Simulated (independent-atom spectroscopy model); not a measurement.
## HoSi₃Ir: electron backscattering and penetration

Material: HoSi₃Ir, density 8.67 g/cm³ (from a DFT-relaxed cell). Monte Carlo simulation with 6000 electron tracks, free-atom Dirac elastic cross sections and the Joy-Luo stopping power; no straggling, secondaries or channelling.

Beam tilt 60° from the normal.

```tsv
beam (keV)	backscatter coefficient	mean exit energy / beam energy	depth holding 99 % of tracks (nm)	median deposition depth (nm)	radius holding 90 % of exits (nm)
2	0.53	0.74	33	7.3	19
7	0.56	0.79	200	49	110
20	0.58	0.82	1000	270	550
```

Run: 0.71 s of CPU time on 1 thread of Intel(R) Xeon(R) Processor @ 2.60GHz (shared host), peak memory 0.87 GiB.
